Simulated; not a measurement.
A sheet of C₄H (lonsdaleite (0001) sheet of 4 bilayers, hydrogen on both faces, P-6m2 in the vacuum cell, 10 atoms) under equal strain ε along x and y, atoms relaxed, DFT-PBE with PAW potentials. Strained cells keep the number of atoms and the symmetry, so rippling is not allowed; words on stability below refer to the unstrained layer.

| ε (%) | tension xx (N/m) | gap on the k-mesh (eV) |
|---|---|---|
| -4 | -51.63 | 1.96 |
| -2 | -23.52 | 2.26 |
| 0 | 0.00 | 2.50 |
| 2 | 19.49 | 2.69 |
| 4 | ? | ? |

Problem. Fit the shown tensions and predict the withheld one.

Solution. A parabola gives σ = 0.08 + 1076.6ε + (-5388)ε² N/m, whose slope estimates C11 + C12. At ε = 0.04 that is 34.52 N/m. The run itself gave 35.47 N/m.

Problem. Do the same for the gap, with a straight line.

Solution. E_g = 2.47 + (12.15)ε eV gives 2.96 eV. The run gave 2.84 eV, so a line does not hold over the range.

The layer was typed in or built on a layer type; whether it exists free-standing was not checked. Symmetry was held in the PBE relaxation; its stability against distortions is not shown here.

Potentials: the later of the program's two PAW sets.
